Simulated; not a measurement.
AlCo3B (anti-perovskite) was relaxed and computed twice (plane waves, PAW), once with PBE and once with r²SCAN.

```json
[
 {"": "cell", "run 1": "a = b = c = 3.7640 Å, α = β = γ = 90.00°", "run 2": "a = 3.743 Å, b = 3.743 Å, c = 3.743 Å, α = 90.00°, β = 90.00°, γ = 90.00°"},
 {"": "ΔH_f (eV/atom)", "run 1": "-0.27", "run 2": "-0.14"},
 {"": "B₀ by P(V) fit (GPa)", "run 1": "201", "run 2": "186"},
 {"": "spin order, net moment (μB/atom)", "run 1": "ferromagnetic; net 0.21", "run 2": "ferromagnetic; net 0.40"}
]
```

Problem. Which run used which functional?

Solution. Run 1 is PBE, run 2 is r²SCAN.

Spin orders computed, not proven ground states: AlCo3B, anti-perovskite with PBE ferromagnetic; AlCo3B, anti-perovskite with r²SCAN ferromagnetic. Typed or built starts, not in the databases checked: AlCo3B, anti-perovskite. All cells were relaxed under the symmetry of their starts (and spin orders); stability against distortions was not tested throughout.

Potentials: the earlier of the program's two PAW sets. The files were generated under PBE; for other functionals the program regenerates the frozen cores, and for LDA and PBEsol the local potential too.

The program is a plane-wave DFT code.

Formation energies count from the lowest solids of the elements computed at the same level, not from gases.
